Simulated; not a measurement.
Relaxed-ion elastic tensor of InP (CsCl type, Pm-3m) in GPa (Voigt order), the unnamed program at the PBEsol level (PAW); density 6.23 g/cm³, 19.43 Å³ per atom.

```
80.2  72.3  72.3   0.0   0.0   0.0
72.3  80.2  72.3   0.0   0.0   0.0
72.3  72.3  80.2   0.0   0.0   0.0
 0.0   0.0   0.0  11.9   0.0   0.0
 0.0   0.0   0.0   0.0  11.9   0.0
 0.0   0.0   0.0   0.0   0.0  11.9
```

**Question.** Is the crystal mechanically stable?

**Answer.** Yes: the smallest eigenvalue of C is 7.9 GPa.

**Question.** Work out the Voigt, Reuss and Hill averages.

**Answer.** K_V = 75.0, K_R = 75.0, K_H = 75.0; G_V = 8.7, G_R = 6.6, G_H = 7.7 GPa.

**Question.** Give Young's modulus, Poisson's ratio, Pugh's ratio and the universal anisotropy index.

**Answer.** E = 9KG/(3K + G) = 22.2 GPa; ν = 0.45; K/G = 9.80 (ductile by the Pugh limit of 1.75); A_U = 5G_V/G_R + K_V/K_R − 6 = 1.64.

**Question.** Estimate the sound speeds and the Debye temperature.

**Answer.** v_l = √((K + 4G/3)/ρ) = 3700 m/s, v_t = √(G/ρ) = 1110 m/s, mean 1260 m/s; Θ = (h/k)(3n/4πV)^(1/3) v_m = 140 K.

**Question.** Give the Zener ratio and Young's modulus along [100], [110] and [111].

**Answer.** A = 2C44/(C11 − C12) = 3.04; 1/E = S11 − 2(S11 − S12 − S44/2)Γ with Γ = 0, 1/4, 1/3 gives 11.6, 22.9, 34.0 GPa.

The cell is a constructed one: a structure type filled with these elements; neither database checked (COD, Materials Project) lists it. It is not the phase usual at ambient conditions (space group No. 216). Symmetry was held in the PBEsol relaxation; whether a distortion lowers the energy is not shown. As this level gives no gap, shear constants depend on the k-mesh and smearing (Fermi–Dirac, 0.1 eV here).

Potentials: the earlier of the program's two PAW sets. The files were generated under PBE; for other functionals the program regenerates the frozen cores, and for LDA and PBEsol the local potential too.
